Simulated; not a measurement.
A run. Input:

Input:
```yaml
crystal:
  lattice:
    - [6.8593311135, 3.9608906685, 0.0]
    - [-6.8593311135, 3.9608906685, 0.0]
    - [-4.5716059139, 0.0, 6.4692942959]
  atoms:
    - { symbol: Si, position: [0.9983886814, 0.0016113186, 0.9954204227] }
    - { symbol: Ge, position: [0.3715654445, 0.121581963, 0.1283911515] }
    - { symbol: Ge, position: [0.498331238, 0.501668762, 0.0014768428] }
    - { symbol: Ge, position: [0.878418037, 0.6284345555, 0.1283911515] }
    - { symbol: Ge, position: [0.4968107384, 0.9968277633, 0.9965876685] }
    - { symbol: Ge, position: [0.8783411903, 0.1216588097, 0.1282872435] }
    - { symbol: Ge, position: [0.0031722367, 0.5031892616, 0.9965876685] }
    - { symbol: Si, position: [0.3749829337, 0.6250170663, 0.1250845203] }
    - { symbol: Si, position: [0.5028510717, 0.002936885, 0.5032212988] }
    - { symbol: Si, position: [0.8749793143, 0.1250206857, 0.6251386581] }
    - { symbol: Si, position: [0.997063115, 0.4971489283, 0.5032212988] }
    - { symbol: Ge, position: [0.3716204469, 0.6283795531, 0.6216182718] }
    - { symbol: Si, position: [0.0017160917, 0.9982839083, 0.5045446749] }
    - { symbol: Si, position: [0.3717861268, 0.1217139036, 0.6217682796] }
    - { symbol: Ge, position: [0.5016872374, 0.4983127626, 0.4984925689] }
    - { symbol: Si, position: [0.8782860964, 0.6282138732, 0.6217682796] }
kpoints:
  mp_grid: { grid: [5, 5, 5] }
basis: { xc_grid: 2 }
hamiltonian:
  xc: pbe
  pseudopotentials: { paw: { folder: ./paw }, kind: paw }
scf:
  occupations: { method: gaussian, width: 0.01 }
relax:
  f_tol: 0.01
  max_steps: 60
  cell: { stress_tol: 0.008 }
output: { eigenvalues: true }
```

Output (shortened):

```
Pseudopotential: Si, paw, valence charge 4
Pseudopotential: Ge, paw, valence charge 14
Functional definition: PBE
Crystal: 16 atoms, lattice volume = 351.529 Å³
Basis set: ecut = 420 eV, 6855 PW (Γ), exchange–correlation on 108×108×108 points (8 copies of the dense FFT grid, shifted against one another)
Bands: 88, of which v1, the nominal top of the filled ones, is band 72 counted from 1 (71 counted from 0)
Symmetry: 2 space group operations
Space group: Cm (ITA 8), of the structure as read, at distance tolerance 7.1e-5 Å
k-points: 39 of 125 (time reversal used)
SCF iter   1: F=—  HF=-39446.886497 eV  |F-HF|=—  |Δ(HF+E_count)|=         —  Δρ=4.00e-2  dr2=5.01e0  ethr=3.10e-3  ⟨swp⟩=6.8  Hψ=13977  notcnv=0  defer=91
preconditioner: auto → Resta (q_TF=auto, 2.351 Å⁻¹)
SCF iter   2: F=—  HF=-39446.348918 eV  |F-HF|=—  |Δ(HF+E_count)|=   5.38e-1  Δρ=2.40e-2  dr2=1.87e0  ethr=3.10e-3  ⟨swp⟩=2.0  Hψ=4216  notcnv=0  defer=344
SCF iter   3: F=—  HF=-39446.077602 eV  |F-HF|=—  |Δ(HF+E_count)|=   2.71e-1  Δρ=2.71e-3  dr2=3.66e-2  ethr=1.30e-3  ⟨swp⟩=2.1  Hψ=4051  notcnv=0  defer=354
SCF iter   4: F=—  HF=-39446.080386 eV  |F-HF|=—  |Δ(HF+E_count)|=   2.78e-3  Δρ=1.69e-3  dr2=1.24e-2  ethr=2.54e-5  ⟨swp⟩=2.8  Hψ=6265  notcnv=0  defer=354
SCF iter   5: F=—  HF=-39446.085802 eV  |F-HF|=—  |Δ(HF+E_count)|=   5.42e-3  Δρ=7.01e-4  dr2=2.21e-3  ethr=8.58e-6  ⟨swp⟩=2.8  Hψ=6256  notcnv=0  defer=354
SCF iter   6: F=—  HF=-39446.089214 eV  |F-HF|=—  |Δ(HF+E_count)|=   3.41e-3  Δρ=1.24e-4  dr2=7.44e-5  ethr=1.53e-6  ⟨swp⟩=2.0  Hψ=4597  notcnv=0  defer=354
SCF iter   7: F=—  HF=-39446.089358 eV  |F-HF|=—  |Δ(HF+E_count)|=   1.45e-4  Δρ=3.41e-5  dr2=3.88e-6  ethr=5.16e-8  ⟨swp⟩=2.0  Hψ=6240  notcnv=0  defer=354
SCF iter   8: F=—  HF=-39446.089360 eV  |F-HF|=—  |Δ(HF+E_count)|=   1.82e-6  Δρ=1.29e-5  dr2=3.62e-7  ethr=2.69e-9  ⟨swp⟩=2.0  Hψ=5886  notcnv=0  defer=354
SCF iter   9: F=-39446.089362 eV  HF=-39446.089362 eV  |F-HF|=1.29e-7  |Δ(HF+E_count)|=   1.95e-6  Δρ=3.28e-6  dr2=2.80e-8  ethr=6.94e-11  ⟨swp⟩=13.3  Hψ=17215  notcnv=0
SCF 1 converged in 9 iterations: F = -39446.089362 eV  dr2 = 2.80e-8
relax step   1: F+E_penalty+E_count = -39446.08936215 eV  Δ(F+E_penalty+E_count) = +0.000e0 eV  max|allowed force component| = 3.881e-3 eV/Å  Δτ_max = 0.0000 Å  P = +0.023 GPa  Ω = 351.529 Å³  (9 SCF iters, dr2 threshold 1.00e-7 eV, accepted)
Crystal: 16 atoms, lattice volume = 351.625 Å³
iter 1 solved again at ethr=1.62e-9 eV; its pass at ethr=3.10e-3 eV (dr2=2.33e-6 eV) is discarded
SCF iter   1: F=—  HF=-39446.089344 eV  |F-HF|=—  |Δ(HF+E_count)|=         —  Δρ=3.07e-5  dr2=2.54e-6  ethr=1.62e-9  ⟨swp⟩=3.1  Hψ=13223  notcnv=0
preconditioner: auto → Resta (q_TF=auto, 2.351 Å⁻¹)
SCF iter   2: F=—  HF=-39446.089362 eV  |F-HF|=—  |Δ(HF+E_count)|=   1.82e-5  Δρ=1.70e-5  dr2=9.02e-7  ethr=1.62e-9  ⟨swp⟩=1.0  Hψ=3432  notcnv=0
SCF iter   3: F=—  HF=-39446.089362 eV  |F-HF|=—  |Δ(HF+E_count)|=   8.38e-8  Δρ=2.38e-6  dr2=2.63e-8  ethr=6.26e-10  ⟨swp⟩=2.0  Hψ=4425  notcnv=0
SCF iter   4: F=—  HF=-39446.089362 eV  |F-HF|=—  |Δ(HF+E_count)|=   2.06e-9  Δρ=1.12e-6  dr2=5.08e-9  ethr=1.82e-11  ⟨swp⟩=2.0  Hψ=6240  notcnv=0
SCF iter   5: F=-39446.089362 eV  HF=-39446.089362 eV  |F-HF|=1.03e-9  |Δ(HF+E_count)|=  3.57e-10  Δρ=4.31e-7  dr2=1.00e-9  ethr=1.13e-12  ⟨swp⟩=7.5  Hψ=12736  notcnv=0
SCF 2 converged in 5 iterations: F = -39446.089362 eV  dr2 = 1.00e-9
relax step   2: F+E_penalty+E_count = -39446.08936237 eV  Δ(F+E_penalty+E_count) = -2.256e-7 eV  max|allowed force component| = 1.171e-3 eV/Å  Δτ_max = 0.0005 Å  P = +0.003 GPa  Ω = 351.625 Å³  energy of the carried Pulay correction = -9.815e-6 eV  (5 SCF …
Crystal: 16 atoms, lattice volume = 351.641 Å³
iter 1 solved again at ethr=1.30e-10 eV; its pass at ethr=3.10e-3 eV (dr2=1.87e-7 eV) is discarded
SCF iter   1: F=—  HF=-39446.089343 eV  |F-HF|=—  |Δ(HF+E_count)|=         —  Δρ=9.26e-6  dr2=2.58e-7  ethr=1.30e-10  ⟨swp⟩=3.2  Hψ=12936  notcnv=0
preconditioner: auto → Resta (q_TF=auto, 2.351 Å⁻¹)
SCF iter   2: F=—  HF=-39446.089362 eV  |F-HF|=—  |Δ(HF+E_count)|=   1.85e-5  Δρ=5.04e-6  dr2=8.41e-8  ethr=1.30e-10  ⟨swp⟩=2.0  Hψ=4634  notcnv=0
SCF iter   3: F=—  HF=-39446.089362 eV  |F-HF|=—  |Δ(HF+E_count)|=   1.53e-8  Δρ=6.40e-7  dr2=1.94e-9  ethr=5.84e-11  ⟨swp⟩=2.0  Hψ=4656  notcnv=0
SCF iter   4: F=—  HF=-39446.089362 eV  |F-HF|=—  |Δ(HF+E_count)|=  5.75e-10  Δρ=2.59e-7  dr2=3.19e-10  ethr=1.35e-12  ⟨swp⟩=2.0  Hψ=6240  notcnv=0
SCF iter   5: F=-39446.089362 eV  HF=-39446.089362 eV  |F-HF|=1.38e-10  |Δ(HF+E_count)|=  2.40e-10  Δρ=1.25e-7  dr2=6.17e-11  ethr=1.00e-12  ⟨swp⟩=7.3  Hψ=12473  notcnv=0
SCF 3 converged in 5 iterations: F = -39446.089362 eV  dr2 = 6.17e-11
relax step   3: F+E_penalty+E_count = -39446.08936187 eV  Δ(F+E_penalty+E_count) = +5.095e-7 eV  max|allowed force component| = 2.611e-4 eV/Å  Δτ_max = 0.0001 Å  P = -0.001 GPa  Ω = 351.641 Å³  energy of the carried Pulay correction = -1.149e-5 eV  (5 SCF …
Crystal: 16 atoms, lattice volume = 351.641 Å³
iter 1 solved again at ethr=2.78e-7 eV; its pass at ethr=3.10e-3 eV (dr2=4.00e-4 eV) is discarded
SCF iter   1: F=—  HF=-39446.089381 eV  |F-HF|=—  |Δ(HF+E_count)|=         —  Δρ=1.53e-6  dr2=7.55e-9  ethr=2.78e-7  ⟨swp⟩=5.1  Hψ=23111  notcnv=0
preconditioner: auto → Resta (q_TF=auto, 2.351 Å⁻¹)
SCF iter   2: F=—  HF=-39446.089371 eV  |F-HF|=—  |Δ(HF+E_count)|=   9.54e-6  Δρ=8.89e-7  dr2=2.02e-9  ethr=5.24e-12  ⟨swp⟩=4.0  Hψ=9581  notcnv=0
SCF iter   3: F=—  HF=-39446.089371 eV  |F-HF|=—  |Δ(HF+E_count)|=   1.46e-9  Δρ=5.63e-7  dr2=8.91e-10  ethr=1.40e-12  ⟨swp⟩=2.0  Hψ=4992  notcnv=0
SCF iter   4: F=—  HF=-39446.089371 eV  |F-HF|=—  |Δ(HF+E_count)|=  2.69e-10  Δρ=3.51e-7  dr2=3.50e-10  ethr=1.00e-12  ⟨swp⟩=2.0  Hψ=6124  notcnv=0
SCF iter   5: F=—  HF=-39446.089371 eV  |F-HF|=—  |Δ(HF+E_count)|=  8.73e-11  Δρ=1.78e-7  dr2=1.00e-10  ethr=1.00e-12  ⟨swp⟩=1.0  Hψ=3432  notcnv=0
SCF iter   6: F=—  HF=-39446.089371 eV  |F-HF|=—  |Δ(HF+E_count)|=  1.46e-11  Δρ=8.49e-8  dr2=2.34e-11  ethr=1.00e-12  ⟨swp⟩=1.0  Hψ=3432  notcnv=0
SCF iter   7: F=—  HF=-39446.089371 eV  |F-HF|=—  |Δ(HF+E_count)|=  7.28e-12  Δρ=5.46e-8  dr2=8.84e-12  ethr=1.00e-12  ⟨swp⟩=1.0  Hψ=3432  notcnv=0
SCF iter   8: F=-39446.089371 eV  HF=-39446.089371 eV  |F-HF|=7.28e-12  |Δ(HF+E_count)|=  2.91e-11  Δρ=2.33e-8  dr2=1.42e-12  ethr=1.00e-12  ⟨swp⟩=5.2  Hψ=12990  notcnv=0
SCF 4 converged in 8 iterations: F = -39446.089371 eV  dr2 = 1.42e-12
relax step   4: F+E_penalty+E_count = -39446.08937127 eV  Δ(F+E_penalty+E_count) = -9.405e-6 eV  max|allowed force component| = 2.612e-4 eV/Å  Δτ_max = 0.0000 Å  P = -0.001 GPa  Ω = 351.641 Å³  stress off target by 1.47e-3 GPa  SCF on the basis re-selected at …
basis re-selected at this cell: Δ(F+E_penalty+E_count) = -9.405e-6 eV, ΔP = +0.000 GPa vs the last step
the relaxation is at rest under the 2 symmetry operations that the run kept from its start: a minimum is not shown …
SCF converged after 8 iterations
Stability not checked: this state was not tested for a lower state beside it, because too few of the mixer's solves of this state at the end of the SCF gave a …
Free energy (F): -39446.089371 eV
Harris-Foulkes:  -39446.089371 eV  (|F-HF|=7.28e-12)
Internal energy: -39446.089371 eV  (E = F + TS)
E sigma→0 (E₀):  -39446.089371 eV
Fermi energy:    7.310334 eV
--- Per-component energies (eV) ---
  E_band       = -1262.156342
  E_kinetic    = 1060.330837
  E_local      = -21330.585386  (includes V_loc(G=0)·N_el)
  E_nonlocal   = 1923.127024
  E_hartree    = 10165.084175
  E_xc         = -1020.829543
  E_vxc        = -897.624818  (∫ρ·V_xc dr)
  E_paw        = -20200.301031  (= ΣΔE_a)
  E_vpaw       = -2347.572727  (= ΣTr[D̂ρ^β])
  E_aug_tail   = 0.000428  (compensation charges beyond the density's cutoff)
  E_ewald      = -10042.915875
  E_smearing   =  0.000000  (= −TS)
  E_closure    = 0.000000  (closes the sum)
  Σ components = -39446.089371   (vs F -39446.089371, Δ=0.00e0)
  [band-id]    e_kinetic+e_local+e_nonlocal+2·e_hartree+e_vxc+e_vpaw+e_augmentation_tail = -1262.156293   (vs E_band -1262.156342, Δ=4.94e-5)
--- Forces (eV/Å), atoms counted from 1 ---
  atom   1  Si    -0.00002040     0.00000000    -0.00001738
  atom   2  Ge     0.00000994     0.00003544    -0.00006774
  atom   3  Ge     0.00001715     0.00000000    -0.00006216
  atom   4  Ge     0.00000994    -0.00003544    -0.00006774
  atom   5  Ge    -0.00000398    -0.00004451     0.00009992
  atom   6  Ge    -0.00003362     0.00000000    -0.00000628
  atom   7  Ge    -0.00000398     0.00004451     0.00009992
  atom   8  Si     0.00004721     0.00000000    -0.00007930
  atom   9  Si     0.00005593    -0.00002374    -0.00008822
  atom  10  Si    -0.00010212     0.00000000     0.00026122
  atom  11  Si     0.00005593     0.00002374    -0.00008822
  atom  12  Ge     0.00009237     0.00000000     0.00009802
  atom  13  Si     0.00002533     0.00000000    -0.00011566
  atom  14  Si    -0.00001981     0.00006926     0.00013695
  atom  15  Ge    -0.00011010     0.00000000    -0.00024025
  atom  16  Si    -0.00001981    -0.00006926     0.00013695
  max |Σ_I F_I| component: 1.30e-8 eV/Å
--- Stress (GPa, compression-positive) ---
       -0.001435       0.000000      -0.000235
        0.000000      -0.000529       0.000000
       -0.000235       0.000000       0.000147
  P = ⅓ Tr σ = -0.0006 GPa (-0.006 kbar)
--- Band table (eV; the first three rows and the last of 39) ---
  k-point 0: bands = ["-17.3984", "-17.3930", "-17.3713", "-17.3695", "-17.3582", "-17.3447", "-17.3445", "-17.3264", "-17.2993", "-17.2910", "-17.2867", "-17.2860", "-17.2777", "-17.2726", "-17.2671", "-17.2659", "-17.2603", "-17.2576", "-17.2548", …
  k-point 1: bands = ["-17.3985", "-17.3937", "-17.3710", "-17.3696", "-17.3582", "-17.3448", "-17.3443", "-17.3258", "-17.2993", "-17.2909", "-17.2862", "-17.2861", "-17.2777", "-17.2726", "-17.2670", "-17.2664", "-17.2601", "-17.2575", "-17.2547", …
  k-point 2: bands = ["-17.3985", "-17.3948", "-17.3705", "-17.3697", "-17.3581", "-17.3449", "-17.3441", "-17.3247", "-17.2992", "-17.2905", "-17.2864", "-17.2855", "-17.2777", "-17.2725", "-17.2671", "-17.2669", "-17.2599", "-17.2573", "-17.2547", …
  k-point 38: bands = ["-17.4004", "-17.3939", "-17.3713", "-17.3688", "-17.3583", "-17.3440", "-17.3439", "-17.3249", "-17.2993", "-17.2904", "-17.2855", "-17.2844", "-17.2766", "-17.2722", "-17.2667", "-17.2664", "-17.2618", "-17.2577", "-17.2558", …
--- Relaxed structure (3 steps of the walk, 3 accepted, 1 SCFs on fresh bases) ---
  F+E_penalty+E_count = -39446.08937127 eV   max|allowed force component| = 2.612e-4 eV/Å   (the final SCF, on the basis selected at the relaxed cell)
  cell:  # Å, volume = 351.6415 Å³
    - [6.859756275527101, 3.961373859716782, -0.00014242604222193558]
    - [-6.859756275527101, 3.961373859716782, 0.0001424260422219352]
    - [-4.572023603201273, -3.226715421326293e-19, 6.47026308485794]
  atoms:
    - { symbol: Si, position: [0.9983854557205938, 0.0016145442794062714, 0.9954223630181306] }
    - { symbol: Ge, position: [0.37158137058300156, 0.1215745201921409, 0.12841347717702412] }
    - { symbol: Ge, position: [0.49833970785636156, 0.5016602921436383, 0.0014383747839693912] }
    - { symbol: Ge, position: [0.8784254798078588, 0.6284186294169982, 0.12841347717702412] }
    - { symbol: Ge, position: [0.4968215929688402, 0.9968555471268234, 0.9965660077430051] }
    - { symbol: Ge, position: [0.8783500915185951, 0.12164990848140474, 0.12835618043504796] }
    - { symbol: Ge, position: [0.0031444528731763843, 0.5031784070311596, 0.9965660077430051] }
    - { symbol: Si, position: [0.3749769697635447, 0.6250230302364553, 0.1250610519139951] }
    - { symbol: Si, position: [0.5028603623948327, 0.002955868180753496, 0.5032257730857239] }
    - { symbol: Si, position: [0.874983808584323, 0.1250161914156769, 0.6251830378280469] }
    - { symbol: Si, position: [0.9970441318192464, 0.4971396376051671, 0.5032257730857239] }
    - { symbol: Ge, position: [0.3716124876700695, 0.6283875123299304, 0.6215866328067058] }
    - { symbol: Si, position: [0.0017243685452764113, 0.9982756314547235, 0.50456613351903] }
    - { symbol: Si, position: [0.3717835693853665, 0.12172136299690575, 0.6217559626382746] }
    - { symbol: Ge, position: [0.501687513705819, 0.49831248629418096, 0.4984637842070205] }
    - { symbol: Si, position: [0.8782786370030942, 0.6282164306146334, 0.6217559626382746] }
```

Cost: about 7 core-minutes (a rough figure) on shared cores.

The start of the workflow was typed in or built on a structure type; neither database checked (COD, Materials Project) lists it. Whether it is the stable phase at ambient conditions was not checked. The cell was relaxed with PBE under the symmetry of its start; whether a distortion lowers the energy is not shown. Spin–orbit coupling is left out wherever it is not named.

Potentials: the earlier of the program's two PAW sets.

The program is a plane-wave DFT code.
